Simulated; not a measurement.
**SnSe: field gradients at two levels of theory**

Cell: a Materials Project structure (computed, not necessarily an observed phase), atoms as given.

Space group Pnma (No. 62); a = 11.6645, b = 4.1263, c = 4.7009 Å.

| site | Wyckoff | site symmetry | x | y | z |
| --- | --- | --- | --- | --- | --- |
| Sn | 4c | .m. | 0.6188 | 0.7500 | 0.3766 |
| Se | 4c | .m. | 0.1486 | 0.2500 | 0.5092 |

One atom of each set is listed.

First run. The numbers come from a DFT calculation (PBE, plane waves and PAW, scalar-relativistic, 420 eV cutoff, Γ-centred 3×8×7 k-points, Fermi–Dirac smearing 0.01 eV).

```tsv
site	V_zz (10²¹ V/m²)	η
Sn	-10.70	0.36
Se	-7.92	0.06
```

Second run. The same atoms and settings, except that the functional is r2SCAN and the cutoff is 500 eV.

Task: Given the first result, estimate the second.

Result: 

| site | V_zz | η | change of V_zz |
| --- | --- | --- | --- |
| Sn | -11.90 | 0.34 | -1.20 |
| Se | -8.61 | 0.05 | -0.69 |

The largest change of V_zz is on Sn, from -10.70 to -11.90. In per cent, |V_zz| changes by +11 on Sn, +9 on Se (all sites that start above 0.5). Isomer shifts (Sn against SnO₂, from the density at the nucleus and a line fitted to measured compounds for each functional; the lines scatter by about 0.1 mm/s, so smaller changes between functionals mean little): Sn 3.26 → 3.30 mm/s.

Without spin–orbit coupling (the program notes it for Sn) the gradients can shift by some per cent, and by up to a factor of two, as the program warns.
For the second run: With these PAW files V_zz is typically within 2 to 3 % of all-electron values, but misses above 10 % occur on Sn.

Of two timed runs behind this (inputs of 8 atoms), the shorter took 1.7 min of wall time and the longer 3.7 min, on one thread of Arm Neoverse N1. Launch command: `dft run input.yaml --threads 1 --pin off --max-ram 3072MiB --backend cpu --events-out ev --progress --plain --runs-dir out`. The hosts were shared, so the times are rough. The program was a development build.
